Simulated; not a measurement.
A starting guess for ZrTa:

```
CELL_PARAMETERS angstrom
      4.96307     0.00000     0.00000
      0.00000     3.28510     0.00000
      0.00000     0.00000     5.06618
ATOMIC_POSITIONS crystal
  Ta 0.25000 0.00000 0.81200
  Ta 0.75000 0.00000 0.18800
  Zr 0.25000 0.50000 0.31300
  Zr 0.75000 0.50000 0.68700
```

**Question.** What pressure and largest force component does the unnamed program at the r²SCAN level (PAW) find here?

**Answer.** -0.7 GPa and 1.27 eV/Å.

**Question.** Cell and atoms are relaxed under the start's symmetry. What changes?

**Answer.** The volume grows by 0.1 % and the energy changes by -88 meV/atom; space group Pmma. Structure at the end of this first relaxation, on a coarse k-mesh:
```
CELL_PARAMETERS angstrom
      4.65920     0.00000     0.00000
      0.00000     3.56821     0.00000
      0.00000     0.00000     4.97371
ATOMIC_POSITIONS crystal
  Ta 0.25000 0.00000 0.81357
  Ta 0.75000 0.00000 0.18643
  Zr 0.25000 0.50000 0.27920
  Zr 0.75000 0.50000 0.72080
```

The start of the workflow was typed in or built on a structure type; neither database checked (COD, Materials Project) lists it. Its standing as an ambient phase is unchecked. Symmetry was held in the r²SCAN relaxation; its stability against distortions is not shown here. The run is not spin-polarised. Its formation energy is positive at this level, so the cell may be metastable or incomplete. Spin–orbit coupling is left out wherever it is not named.

Potentials: the earlier of the program's two PAW sets. The files were generated under PBE; for other functionals the program regenerates the frozen cores, and for LDA and PBEsol the local potential too.
